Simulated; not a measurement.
ZnPdF$_{6}$:
```
ZnPdF6
1.0
    2.40835     1.39046     4.48635
   -2.40835     1.39046     4.48635
    0.00000    -2.78092     4.48635
Zn Pd F
1 1 6
Direct
  0.50000   0.50000   0.50000
  0.00000   0.00000   0.00000
  0.24118   0.91308   0.59900
  0.75882   0.08692   0.40100
  0.59900   0.24118   0.91308
  0.40100   0.75882   0.08692
  0.91308   0.59900   0.24118
  0.08692   0.40100   0.75882
```

Relaxed with LDA. Special points in fractions of this cell's reciprocal vectors: Γ (0.000, 0.000, 0.000); T (0.500, 0.500, 0.500); H2 (0.769, 0.231, 0.500); H0 (0.500, -0.231, 0.231); L (0.500, 0.000, 0.000); S0 (0.365, -0.365, 0.000); S2 (0.635, 0.000, 0.365); F (0.500, 0.000, 0.500).

Q: List the band energies nearest the valence-band maximum at these points for LDA in a plane-wave PAW code.

A: In eV from the valence-band maximum; about four levels below and three above (degenerate sets whole), none deeper than 8.9 eV; points with the same levels are listed once.

| k | below | above |
|---|---|---|
| Γ | -1.60 -1.60 -0.62 -0.15 -0.15 | 2.37 2.37 5.53 |
| T | -1.09 -1.09 -0.50 -0.45 -0.45 | 1.96 1.96 7.41 |
| H2 | -1.13 -0.47 -0.34 -0.17 | 1.90 2.10 8.29 |
| L | -1.00 -0.91 -0.60 -0.22 | 1.86 2.09 7.70 |
| S0 | -1.13 -0.55 -0.40 -0.15 | 1.86 2.18 8.22 |
| F | -1.06 -0.60 -0.43 0.00 | 1.77 2.35 8.26 |

Space group R-3. The workflow started from a Materials Project entry (that database holds measured and hypothetical structures alike); the Crystallography Open Database files this formula in space group No. 148, but the cells were not matched. Whether it is the stable phase at ambient conditions was not checked. Symmetry was held in the LDA relaxation; of distortions, only those at the zone centre were tested. The run is not spin-polarised. Scalar-relativistic: spin–orbit coupling is off unless named, which matters more the heavier the elements.

Potentials: the later of the program's two PAW sets.
